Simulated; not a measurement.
Input file for the program:

Input:
```yaml
crystal:
  lattice:
    - [0.0, 2.5730828771, 2.5730828771]
    - [2.5730828771, 0.0, 2.5730828771]
    - [2.5730828771, 2.5730828771, 0.0]
  atoms:
    - { symbol: Be, position: [0.0, 0.0, 0.0] }
    - { symbol: Se, position: [0.75, 0.75, 0.75] }
kpoints:
  mp_grid: { grid: [7, 7, 7] }
hamiltonian:
  xc: hse06
  pseudopotentials: { paw: { folder: ./paw }, kind: paw_fr }
magnetization: { noncollinear: true, spin_orbit: true }
scf:
  n_extra_bands: 12
  occupations: { method: gaussian, width: 0.02 }
output:
  eigenvalues: true
  eigenstates:
    e_range: [-9.0, 13.2]
    kpoints:
      - [0.0, 0.0, 0.0]  # VBM
      - [0.5, 0.0, 0.5]  # CBM
      - [0.0, 0.0, 0.0]  # GAMMA
      - [0.5, 0.0, 0.5]  # X
      - [0.5, 0.5, 0.5]  # L
      - [0.5, 0.25, 0.75]  # W
      - [0.375, 0.375, 0.75]  # K
      - [0.625, 0.25, 0.625]  # U
```

Output (shortened):

```
Pseudopotential: Be, paw, valence charge 2
Pseudopotential: Se, paw, valence charge 16
Functional definition: HSE06
non-collinear run that drives no moment, with spin-orbit …
Crystal: 2 atoms, lattice volume = 34.072 Å³
Basis set: ecut = 420 eV, 645 PW (Γ)
Bands: 30, of which v1, the nominal top of the filled ones, is band 18 counted from 1 (17 counted from 0)
Symmetry: 24 space group operations + 24 with time reversal
k-points: 20 of 343 (time reversal used)
Projection manifold: j_resolved (fully-relativistic pseudo-atomic orbitals)
SCF iter   1: F=—  HF=-5563.701967 eV  |F-HF|=—  |Δ(HF+E_count)|=         —  Δρ=3.79e-2  dr2=4.52e-1  dr2_m=0.00e0 (ungated)  ethr=1.00e-1  |M|=0.00e0 ∫|m|=0.00e0 μB  |m|>n=0.0e0 m-floor=0.0e0 τ_xc=0.0e0  β_m=0.30  ⟨swp⟩=5.8  Hψ=2182  notcnv=0
preconditioner: auto → none
SCF iter   2: F=—  HF=-5563.637609 eV  |F-HF|=—  |Δ(HF+E_count)|=   6.44e-2  Δρ=2.49e-2  dr2=1.82e-1  dr2_m=0.00e0 (ungated)  ethr=2.51e-3  |M|=0.00e0 ∫|m|=0.00e0 μB  |m|>n=0.0e0 m-floor=0.0e0 τ_xc=0.0e0  β_m=0.56  ⟨swp⟩=3.1  Hψ=1238  notcnv=0  defer=4
iter 3 solved again at ethr=6.37e-6 eV; its pass at ethr=1.01e-3 eV (dr2=1.15e-3 eV) is discarded
SCF iter   3: F=—  HF=-5563.604457 eV  |F-HF|=—  |Δ(HF+E_count)|=   3.32e-2  Δρ=2.52e-3  dr2=1.17e-3  dr2_m=0.00e0 (ungated)  ethr=6.37e-6  |M|=0.00e0 ∫|m|=0.00e0 μB  |m|>n=0.0e0 m-floor=0.0e0 τ_xc=0.0e0  β_m=0.62  ⟨swp⟩=4.2  Hψ=3197  notcnv=0  defer=8
SCF iter   4: F=-5563.604745 eV  HF=-5563.604734 eV  |F-HF|=1.10e-5  |Δ(HF+E_count)|=   2.77e-4  Δρ=9.59e-4  dr2=1.52e-4  dr2_m=0.00e0 (ungated)  ethr=6.37e-6  |M|=0.00e0 ∫|m|=0.00e0 μB  |m|>n=0.0e0 m-floor=0.0e0 τ_xc=0.0e0  ⟨swp⟩=3.2  Hψ=1339  notcnv=0  defer=7
SCF 1 stopped early in 4 iterations: F = -5563.604745 eV  dr2 = 1.52e-4
Crystal: 2 atoms, lattice volume = 34.072 Å³
Projection manifold: j_resolved (fully-relativistic pseudo-atomic orbitals)
Exchange kernel: α = 0.2500, screened, ω = 0.2079 Å⁻¹, Wigner–Seitz truncation, v(0) = 1046.8132 eV·Å³, q-mesh 7×7×7, nearest image of the exchange supercell L …
Frozen-core exchange: fock
SCF iter   1: F=—  HF=-5564.431750 eV  |F-HF|=—  |Δ(HF+E_count)|=         —  Δρ=4.18e-3  dr2=4.38e-3  dr2_m=0.00e0 (ungated)  ethr=8.42e-6  |M|=0.00e0 ∫|m|=0.00e0 μB  |m|>n=0.0e0 m-floor=0.0e0 τ_xc=0.0e0  β_m=0.30  ⟨swp⟩=5.2  Hψ=2564  notcnv=0
preconditioner: auto → none
SCF iter   2: F=—  HF=-5564.427851 eV  |F-HF|=—  |Δ(HF+E_count)|=   3.90e-3  Δρ=3.75e-3  dr2=2.97e-3  dr2_m=0.00e0 (ungated)  ethr=8.42e-6  |M|=0.00e0 ∫|m|=0.00e0 μB  |m|>n=0.0e0 m-floor=0.0e0 τ_xc=0.0e0  β_m=0.53  ⟨swp⟩=3.0  Hψ=1562  notcnv=0
SCF iter   3: F=—  HF=-5564.426843 eV  |F-HF|=—  |Δ(HF+E_count)|=   1.01e-3  Δρ=6.04e-4  dr2=2.27e-4  dr2_m=0.00e0 (ungated)  ethr=8.42e-6  |M|=0.00e0 ∫|m|=0.00e0 μB  |m|>n=0.0e0 m-floor=0.0e0 τ_xc=0.0e0  β_m=0.58  ⟨swp⟩=3.0  Hψ=1580  notcnv=0
SCF iter   4: F=—  HF=-5564.429887 eV  |F-HF|=—  |Δ(HF+E_count)|=   3.04e-3  Δρ=3.49e-4  dr2=2.70e-5  dr2_m=0.00e0 (ungated)  ethr=2.97e-7  |M|=0.00e0 ∫|m|=0.00e0 μB  |m|>n=0.0e0 m-floor=0.0e0 τ_xc=0.0e0  β_m=0.58  ⟨swp⟩=4.0  Hψ=1854  notcnv=0
SCF iter   5: F=-5564.429870 eV  HF=-5564.429870 eV  |F-HF|=2.73e-7  |Δ(HF+E_count)|=   1.69e-5  Δρ=4.88e-5  dr2=1.39e-6  dr2_m=0.00e0 (ungated)  ethr=1.44e-7  |M|=0.00e0 ∫|m|=0.00e0 μB  |m|>n=0.0e0 m-floor=0.0e0 τ_xc=0.0e0  ⟨swp⟩=3.0  Hψ=1306  notcnv=0
SCF 2 stopped early in 5 iterations: F = -5564.429870 eV  dr2 = 1.39e-6
hybrid outer 1: dexx = +3.108e-3 eV, tail = 3.95e-5 eV
Crystal: 2 atoms, lattice volume = 34.072 Å³
Projection manifold: j_resolved (fully-relativistic pseudo-atomic orbitals)
Exchange kernel: α = 0.2500, screened, ω = 0.2079 Å⁻¹, Wigner–Seitz truncation, v(0) = 1046.8132 eV·Å³, q-mesh 7×7×7, nearest image of the exchange supercell L …
Frozen-core exchange: fock
SCF iter   1: F=—  HF=-5564.430013 eV  |F-HF|=—  |Δ(HF+E_count)|=         —  Δρ=5.14e-5  dr2=5.41e-7  dr2_m=0.00e0 (ungated)  ethr=1.10e-6  |M|=0.00e0 ∫|m|=0.00e0 μB  |m|>n=0.0e0 m-floor=0.0e0 τ_xc=0.0e0  β_m=0.30  ⟨swp⟩=4.2  Hψ=1361  notcnv=0
preconditioner: auto → none
SCF iter   2: F=-5564.430013 eV  HF=-5564.430013 eV  |F-HF|=3.89e-9  |Δ(HF+E_count)|=   2.78e-7  Δρ=2.13e-5  dr2=7.18e-8  dr2_m=0.00e0 (ungated)  ethr=2.24e-9  |M|=0.00e0 ∫|m|=0.00e0 μB  |m|>n=0.0e0 m-floor=0.0e0 τ_xc=0.0e0  ⟨swp⟩=4.0  Hψ=1522  notcnv=0
SCF 3 converged in 2 iterations: F = -5564.430013 eV  dr2 = 7.18e-8
hybrid outer 2: dexx = +3.609e-7 eV, tail = 2.00e-7 eV, Δε = 2.06e-3 eV (about 2.95e-4 eV left of the loop's levels)
NSCF: frozen V_eff on 8 k-points
hybrid SCF converged: 2 outer / 7 inner (+4 warm-up), last move |dexx| = 3.61e-7 eV, tail = 2.00e-7 eV
Stability not checked (fock_operator)
Magnetization: |M| = 0.0000 μB,  M = (+0.0000, +0.0000, +0.0000) μB
Absolute magnetization: 0.0000 μB (∫|m|)
  site 0: m = (+0.0000, +0.0000, +0.0000) μB, |m| = 0.0000 μB  (R = 0.92 Å)
  site 1: m = (+0.0000, +0.0000, +0.0000) μB, |m| = 0.0000 μB  (R = 0.92 Å)
Free energy (F): -5564.430013 eV
Frozen-core exchange: fock
Harris-Foulkes:  -5564.430013 eV  (|F-HF|=3.89e-9)
Internal energy: -5564.430013 eV  (E = F + TS)
E sigma→0 (E₀):  -5564.430013 eV
Fermi energy:    7.968240 eV
--- Per-component energies (eV) ---
  E_band       = -439.730047
  E_kinetic    = 131.147953
  E_local      = -2750.382758  (includes V_loc(G=0)·N_el)
  E_nonlocal   = -352.037451
  E_hartree    = 1441.287498
  E_xc         = -85.900075
  E_vxc        = -89.930319  (∫ρ·V_xc dr)
  E_exx        = -71.154874  (= α·E_x^exact, valence–valence)
  E_paw        = -2136.730474  (= ΣΔE_a)
  E_vpaw       = -118.785222  (= ΣTr[D̂ρ^β])
  E_aug_tail   = -0.000365  (compensation charges beyond the density's cutoff)
  E_ewald      = -1739.581257
  E_core_change = -1.078210  (= ΣΔE_core)
  E_smearing   =  0.000000  (= −TS)
  E_closure    =  0.000000  (closes the sum)
  Σ components = -5564.430013   (vs F -5564.430013, Δ=-9.09e-13)
  [band-id]    e_kinetic+e_local+e_nonlocal+2·e_hartree+e_vxc+2·e_exx+e_vpaw+e_augmentation_tail = -439.722913   (vs E_band -439.730047, Δ=7.13e-3)
--- Band table (eV; the first three rows and the last of 20) ---
  k-point 0: bands = ["-44.8013", "-44.8013", "-44.8013", "-44.8013", "-43.8919", "-43.8919", "-43.8879", "-43.8879", "-43.8879", "-43.8879", "-8.9943", "-8.9943", "5.7718", "5.7718", "6.2414", "6.2414", "6.2414", "6.2414", "11.5359", "11.5359", "12.1505", …
  k-point 1: bands = ["-44.8013", "-44.8012", "-44.8012", "-44.8012", "-43.8918", "-43.8918", "-43.8879", "-43.8879", "-43.8878", "-43.8877", "-8.7721", "-8.7721", "4.3573", "4.3573", "5.6806", "5.6806", "5.9535", "5.9536", "11.7078", "11.7078", "12.6138", …
  k-point 2: bands = ["-44.8012", "-44.8012", "-44.8008", "-44.8008", "-43.8915", "-43.8915", "-43.8879", "-43.8879", "-43.8874", "-43.8873", "-8.1887", "-8.1887", "1.8005", "1.8005", "5.1646", "5.1646", "5.4359", "5.4360", "11.5642", "11.5642", "13.1688", …
  k-point 19: bands = ["-44.8008", "-44.8007", "-44.8006", "-44.8004", "-43.8910", "-43.8909", "-43.8875", "-43.8874", "-43.8872", "-43.8872", "-6.9716", "-6.9714", "1.0535", "1.2128", "1.6553", "1.8387", "3.1516", "3.1904", "12.1620", "12.1920", "14.5866", …
```

Cost: about 4 core-minutes (a rough figure) on shared cores.

The points marked VBM and CBM come from a semilocal run.

Space group F-43m (zinc blende). Symmetry was held in the HSE06 relaxation.

Potentials: the earlier of the program's two PAW sets. The files were generated under PBE; for other functionals the program regenerates the frozen cores, and for LDA and PBEsol the local potential too.

The program is a plane-wave DFT code.
